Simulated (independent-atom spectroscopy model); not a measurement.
## X-ray reflectivity of Be / Si

Calculated: specular X-ray reflectivity by Parratt recursion with Névot-Croce roughness and Henke factors; no beam divergence or background; θ is the grazing angle of incidence, not 2θ. Photon energy 10000 eV; layers from the top.

```tsv
layer	density (g/cm³)	thickness (nm)	roughness of its top (nm)
Be	1.76	3.05	0.59
Si	2.33	substrate	0.63
```

(θ (°), log₁₀ R): (0.100, -0.01), (0.150, -0.01), (0.200, -0.88), (0.250, -1.64), (0.300, -2.16), (0.350, -2.60), (0.400, -3.02), (0.450, -3.42), (0.500, -3.81), (0.550, -4.17), (0.600, -4.44), (0.650, -4.55), (0.700, -4.57), (0.750, -4.56), (0.800, -4.56), (0.850, -4.58), (0.900, -4.62), (0.950, -4.68), (1.000, -4.76), (1.050, -4.85), (1.100, -4.95), (1.150, -5.07), (1.200, -5.20), (1.250, -5.35), (1.300, -5.50), (1.350, -5.68), (1.400, -5.86), (1.450, -6.07), (1.500, -6.28), (1.550, -6.52), (1.600, -6.76), (1.650, -7.01), (1.700, -7.24), (1.750, -7.41), (1.800, -7.52), (1.850, -7.57), (1.900, -7.60), (1.950, -7.62), (2.000, -7.66), (2.050, -7.72), (2.100, -7.79), (2.150, -7.88), (2.200, -7.98), (2.250, -8.10), (2.300, -8.24), (2.350, -8.38), (2.400, -8.54), (2.450, -8.72), (2.500, -8.90)

The reflectivity stays below one half from 0.2° on. Away from its ends the grid shows no minima deeper than 0.02 in log₁₀ R, and log₁₀ R is -8.9 at 2.5°.
